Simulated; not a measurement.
Total density of states per atom from the unnamed program at the PBE level (PAW), in 0.25 eV bins, energy from the Fermi level:

```
E (eV) | states/eV/atom
    -7.90 | ## 0.17
    -7.65 | ##### 0.37
    -7.40 | ########## 0.71
    -7.15 | ################ 1.20
    -6.90 | ###################### 1.60
    -6.65 | ################## 1.28
    -6.40 | ########################### 2.00
    -6.15 | ######################## 1.76
    -5.90 | ####### 0.50
    -5.65 |  0.00
    -5.40 |  0.00
    -5.15 | ########### 0.78
    -4.90 | ######### 0.65
    -4.65 | ###### 0.46
    -4.40 | ##### 0.40
    -4.15 | ############################## 2.20
    -3.90 | #### 0.27
    -3.65 | # 0.06
    -3.40 |  0.00
    -3.15 |  0.00
    -2.90 |  0.00
    -2.65 | # 0.09
    -2.40 | ## 0.18
    -2.15 | ### 0.21
    -1.90 | ### 0.25
    -1.65 | #### 0.31
    -1.40 | ##### 0.39
    -1.15 | #### 0.32
    -0.90 | ##### 0.34
    -0.65 | #### 0.27
    -0.40 | ###### 0.42
    -0.15 | ##### 0.39
     0.10 | ##### 0.40
     0.35 | ####### 0.49
     0.60 | ####################### 1.65
     0.85 | ########################### 1.95
     1.10 | ##################### 1.53
     1.35 | ################# 1.21
     1.60 | ##### 0.36
     1.85 | #### 0.28
     2.10 | ### 0.22
     2.35 | ### 0.19
     2.60 | #### 0.30
     2.85 | ###### 0.44
     3.10 | ####### 0.49
     3.35 | ##### 0.39
     3.60 | ###### 0.41
     3.85 | ###### 0.42
     4.10 | ##### 0.36
     4.35 | #### 0.33
     4.60 | ##### 0.39
     4.85 | ####### 0.48
```

Question: Pick the material that matches.
A) V2CF2, M2XT2 MXene (fcc sites)-type layer
B) Zr2CF2, M2XT2 MXene (fcc sites)-type layer
C) Ta2CF2, M2XT2 MXene (fcc sites)-type layer
D) W2CO2, M2XT2 MXene (fcc sites)-type layer

Answer: A, V2CF2, M2XT2 MXene (fcc sites)-type layer

Space group P-3m1 (M2XT2 MXene (fcc sites)-type). The layer was typed in or built on a layer type; whether it exists free-standing was not checked. The PBE relaxation kept the symmetry of its start; its stability against distortions is not shown here. The workflow began spin-polarised and lost its moments. No Hubbard U is applied. The compound may be a true metal, but semilocal functionals without U, or a wrong spin order, can also close a gap.

Potentials: the later of the program's two PAW sets.
